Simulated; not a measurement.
# Pt, first-principles data

Pt:
```yaml
crystal:
  lattice:
    - [0.00000, 2.84366, 2.84366]
    - [2.84366, 0.00000, 2.84366]
    - [2.84366, 2.84366, 0.00000]
  atoms:
    - { symbol: Pt, position: [0.00000, 0.00000, 0.00000] }
    - { symbol: Pt, position: [0.25000, 0.25000, 0.25000] }
```

Space group Fd-3m (No. 227), diamond; conventional cell a = b = c = 5.687 Å, α = β = γ = 90.00°.

Method: the unnamed program at the PBEsol level (PAW). Geometry: relaxed at this level of theory. Other levels are named where they apply.

### Cell and energy

```yaml
volume_per_atom: 23.00 Å³
density: 14.09 g/cm³
```

### Electronic structure

```yaml
electronic_character: metallic (no gap)
Density of states at the Fermi level: 2.6 states/eV per atom (mean over ±0.08 eV)
Gap with spin–orbit coupling: none (metallic)
```

### Mechanics

```yaml
Bulk modulus (Birch–Murnaghan fit): 136 GPa
Pressure derivative B′: 5.4
Elastic constants (relaxed ions, GPa): C11 = 106, C12 = 152, C44 = 0.4
mechanical_stability: unstable (C has a negative eigenvalue)
```

### Phonons

```yaml
highest_zone_centre_frequency: 22.8 meV
zone_centre_stability: no imaginary mode at Γ
```

The start of the workflow was typed in or built on a structure type; neither database checked (COD, Materials Project) lists it. It is not the phase usual at ambient conditions (space group No. 225). The PBEsol relaxation kept the symmetry of its start. No spin polarisation was allowed. As this level gives no gap, shear constants depend on the k-mesh and smearing (Fermi–Dirac, 0.1 eV here). As this level gives no gap, phonon frequencies hold no LO–TO term and depend on the k-mesh and smearing (Fermi–Dirac, 0.1 eV here). On the denser mesh and wider smearing of the elastic run this cell carries a stress of 0.4 GPa. Spin–orbit coupling is left out wherever it is not named.

Potentials: the earlier of the program's two PAW sets. The files were generated under PBE; for other functionals the program regenerates the frozen cores, and for LDA and PBEsol the local potential too.
